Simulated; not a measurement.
Relaxed-ion elastic tensor of LiCl (rock salt, space group No. 225) in GPa (Voigt order), DFT-PBEsol with PAW potentials; density 2.17 g/cm³, 16.24 Å³ per atom.

```
63.3  20.9  20.9   0.0   0.0   0.0
20.9  63.3  20.9   0.0   0.0   0.0
20.9  20.9  63.3   0.0   0.0   0.0
 0.0   0.0   0.0  25.5   0.0   0.0
 0.0   0.0   0.0   0.0  25.5   0.0
 0.0   0.0   0.0   0.0   0.0  25.5
```

Task: Is the crystal mechanically stable?

Result: Yes: the smallest eigenvalue of C is 25.5 GPa.

Task: Work out the Voigt, Reuss and Hill averages.

Result: K_V = 35.0, K_R = 35.0, K_H = 35.0; G_V = 23.7, G_R = 23.5, G_H = 23.6 GPa.

Task: Give Young's modulus, Poisson's ratio, Pugh's ratio and the universal anisotropy index.

Result: E = 9KG/(3K + G) = 57.9 GPa; ν = 0.22; K/G = 1.48 (brittle by the Pugh limit of 1.75); A_U = 5G_V/G_R + K_V/K_R − 6 = 0.04.

Task: Estimate the sound speeds and the Debye temperature.

Result: v_l = √((K + 4G/3)/ρ) = 5540 m/s, v_t = √(G/ρ) = 3300 m/s, mean 3660 m/s; Θ = (h/k)(3n/4πV)^(1/3) v_m = 430 K.

Task: Give the Zener ratio and Young's modulus along [100], [110] and [111].

Result: A = 2C44/(C11 − C12) = 1.20; 1/E = S11 − 2(S11 − S12 − S44/2)Γ with Γ = 0, 1/4, 1/3 gives 52.9, 59.1, 61.5 GPa.

Space group Fm-3m (rock salt). The PBEsol relaxation kept the symmetry of its start.

Potentials: the earlier of the program's two PAW sets. The files were generated under PBE; for other functionals the program regenerates the frozen cores, and for LDA and PBEsol the local potential too.
